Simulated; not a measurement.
**MgV2PbO2F8, one structure, two calculations**

Cell: a computed structure from the Materials Project (it need not be an observed phase), taken as it stands.

```
Mg V Pb O F
1.0
     5.16223    0.00000    0.00000
    -0.06468    5.81814    0.00000
    -1.94354   -1.82699    6.72204
Mg V Pb O F
1 2 1 2 8
Direct
  0.73511 0.12913 0.42210
  0.37767 0.36034 0.76184
  0.62950 0.64110 0.24491
  0.99539 0.94656 0.94912
  0.47125 0.30597 0.55385
  0.62764 0.76316 0.47601
  0.53054 0.10160 0.86097
  0.44494 0.92788 0.17444
  0.02528 0.17286 0.67521
  0.94256 0.87378 0.28094
  0.16414 0.62835 0.75222
  0.81933 0.35982 0.28485
  0.68824 0.57928 0.94934
  0.31091 0.43635 0.07253
```

Atoms are numbered from 1 in the order listed; like atoms form one site, named after its first atom.

First run. Level of theory: DFT, PBE, plane waves and PAW, scalar-relativistic, collinear spin, 420 eV cutoff, Γ-centred 5×4×4 k-points, Fermi–Dirac smearing 0.02 eV. Start moments as typed (μB): 1 on each V, none on the rest.

```
site  atom  V_zz (10²¹ V/m²)     η  m (μB)
  Mg     1              0.82  0.74    0.00
  V2     2              5.69  0.88    0.72
  V3     3              2.99  0.73    0.72
  Pb     4            -15.17  0.67    0.00
  O5     5              1.30  0.28   -0.08
  O6     6             -2.23  0.66   -0.09
  F7     7              9.21  0.42    0.02
  F8     8             -7.82  0.85    0.01
  F9     9             -7.49  0.96    0.01
 F10    10              7.04  0.62    0.01
 F11    11             10.27  0.37    0.01
 F12    12              8.35  0.50    0.02
 F13    13             -7.20  0.82    0.01
 F14    14              7.38  0.91    0.01
```

Second run. The same atoms and settings, except that the start moments (μB) are 0 1 -1 0 0 0 0 0 0 0 0 0 0 0 by atom.

Task: What does the second run give?

Result: 

```tsv
site	atom	V_zz	η	change of V_zz	m (μB)
Mg	1	0.82	0.74	0.00	0.00
V2	2	5.70	0.88	+0.01	0.71
V3	3	2.96	0.73	-0.03	-0.72
Pb	4	-15.20	0.67	-0.03	0.00
O5	5	1.30	0.28	0.00	-0.08
O6	6	-2.23	0.66	0.00	0.09
F7	7	9.21	0.42	0.00	0.02
F8	8	-7.83	0.85	-0.01	-0.01
F9	9	-7.49	0.96	0.00	0.01
F10	10	7.04	0.62	0.00	-0.01
F11	11	10.27	0.37	0.00	0.01
F12	12	8.34	0.50	-0.01	-0.02
F13	13	-7.21	0.82	-0.01	0.01
F14	14	7.39	0.91	+0.01	-0.01
```

No V_zz moves by more than 0.03. In per cent, |V_zz| changes by 0 on Mg, -1 to 0 on V, 0 on Pb, 0 on O, 0 on F (all sites that start above 0.5).

The largest force is 1.5 eV/Å, so the atoms aren't at the calculated equilibrium and relaxing them would move these values. Spin–orbit coupling is left out, which by the program's warning shifts gradients at and beside heavy atoms such as Pb by some per cent, and by up to a factor of two. The magnetic order is the one that the run reached from its start moments, not necessarily the measured one.
For the first run: The program didn't check the stability of this electronic state in full, so a lower one may lie near. With a gap of 1.0 eV on this mesh, small gradients can still move by 0.1 × 10²¹ V/m² or more as the k-mesh gets denser. All moments are parallel here, as the start or the cell imposes; many such compounds order antiparallel, where fields and spin densities carried over to other atoms largely cancel.

Run times: of two timed runs behind this (inputs of 14 atoms), the shorter needed 9.9 min of wall time and the longer 15 min, on one thread of Arm Neoverse N1. Launch command: `dft run input.yaml --threads 1 --pin off --max-ram 3072MiB --backend cpu --events-out ev --progress --plain --runs-dir out`. The hosts were shared with other jobs. The program was a development build.
